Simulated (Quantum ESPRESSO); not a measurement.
Field gradients of LiNbO2 from a PBE PAW density (pw.x of a modified build of Quantum ESPRESSO, JTH datasets) with the all-electron reconstruction of Petrilli and co-workers, 22.5 Ha, k-mesh 9×9×3 through Γ:

```yaml
crystal:
  lattice:
    - [2.92178, 0.00000, 0.00000]
    - [-1.46089, 2.53034, 0.00000]
    - [0.00000, 0.00000, 10.45103]
  atoms:
    - { symbol: Li, position: [0.00000, 0.00000, 0.00000] }
    - { symbol: Li, position: [0.00000, 0.00000, 0.50000] }
    - { symbol: Nb, position: [0.33333, 0.66667, 0.75000] }
    - { symbol: Nb, position: [0.66667, 0.33333, 0.25000] }
    - { symbol: O, position: [0.33333, 0.66667, 0.12183] }
    - { symbol: O, position: [0.66667, 0.33333, 0.87817] }
    - { symbol: O, position: [0.66667, 0.33333, 0.62183] }
    - { symbol: O, position: [0.33333, 0.66667, 0.37817] }
```
Geometry: a computed entry of the Materials Project; it was not checked against measured cells. It is LiNbO2 in P6₃/mmc; whether this form has been observed was not checked. Stability against distortions was not tested. Forces on the atoms reach 0.35 eV/Å at this level. The run has no spin polarisation.

Vzz is the sum of three terms, each taken along its main axis: the smooth valence density, the ions (nucleus and frozen core) with the augmentation charges of all other spheres, and the all-electron minus smooth density in the atom's own sphere. The split hangs on the datasets.  Cores are frozen. Against all-electron runs on small test molecules, this scheme's |Vzz| missed by −2 to +6 % on O. Nb had no test against all-electron runs.

```
site                  smooth valence density  ions and other spheres  own sphere  Vzz (a.u.)
--------------------  ----------------------  ----------------------  ----------  ----------
Nb (atoms 3, 4)                        0.260                  -0.273           ?           ?
O (atoms 5, 6, 7, 8)                  -0.105                   0.070           ?           ?
```

Question: What belongs in the gaps?

Answer: 
- Nb (atoms 3, 4), own sphere: 0.422
- Nb (atoms 3, 4), Vzz (a.u.): 0.410
- O (atoms 5, 6, 7, 8), own sphere: -0.139
- O (atoms 5, 6, 7, 8), Vzz (a.u.): -0.174
